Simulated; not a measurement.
Question: Monolayer WAs4Ge2 (MA2Z4 (prismatic core, outer Z over the empty site)-type, P-6m2 in the vacuum cell, 7 atoms) is relaxed with r²SCAN+D4 in a plane-wave PAW code. What in-plane lattice and thickness result?

Answer: a = 3.650 Å; 10.02 Å between the outermost nuclei.

Band gap: 0.51 eV (direct). Ionisation potential (Kohn–Sham): 5.00 eV. Electron affinity (Kohn–Sham): 4.49 eV. Hole effective mass, in the valley at K: 0.27 mₑ. Electron effective mass with spin–orbit coupling, in the valley at K: 0.10 mₑ. Hole effective mass with spin–orbit coupling, in the valley at K: 0.10 mₑ. Gap with spin–orbit coupling: 0.21 eV. HSE06 gap on the r²SCAN+D4 cell: 0.68 eV. HSE06 ionisation potential: 5.09 eV.

The layer was typed in or built on a layer type; whether it exists free-standing was not checked. Symmetry was held in the r²SCAN+D4 relaxation; its stability against distortions is not shown here. No spin polarisation was allowed. Spin–orbit coupling is left out wherever it is not named.

Potentials: the later of the program's two PAW sets.
